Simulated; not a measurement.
SiTe₂:
```cif
data_SiTe2
_chemical_formula_sum 'Si1 Te2'
_space_group_name_H-M_alt 'P-3m1'
_space_group_IT_number 164
_space_group_name_Hall '-P 3 2"'
_cell_length_a 3.72173
_cell_length_b 3.72173
_cell_length_c 6.54709
_cell_angle_alpha 90.000
_cell_angle_beta 90.000
_cell_angle_gamma 120.000
loop_
_atom_site_label
_atom_site_type_symbol
_atom_site_symmetry_multiplicity
_atom_site_Wyckoff_symbol
_atom_site_fract_x
_atom_site_fract_y
_atom_site_fract_z
_atom_site_occupancy
Si1 Si 1 a 0.00000 0.00000 0.00000 1
Te1 Te 2 d 0.66667 0.33333 0.24777 1
```

Relaxed with LDA.

Problem. Decompose the optical modes at the zone centre into irreducible representations, and say which are infrared and Raman allowed.

Solution. Point group -3m: Γ_opt = A1g + A2u + Eg + Eu. Infrared: A2u, Eu. Raman: A1g, Eg.

Problem. Assign frequencies (DFPT, LDA (plane waves, PAW)).

Solution. Eg 85, A1g 133, Eu 210, A2u 301 cm⁻¹.

The workflow started from a Materials Project entry (that database holds measured and hypothetical structures alike); the Crystallography Open Database files this formula in space group No. 164, but the cells were not matched. Whether it is the stable phase at ambient conditions was not checked. The LDA relaxation kept the symmetry of its start; whether a distortion lowers the energy is not shown. A crystal of weakly bound layers computed without a dispersion correction: the cell and the soft elastic constants depend strongly on that. As this level gives no gap, phonon frequencies hold no LO–TO term and depend on the k-mesh and smearing (Fermi–Dirac, 0.1 eV here). Spin–orbit coupling is left out wherever it is not named.

Potentials: the later of the program's two PAW sets.
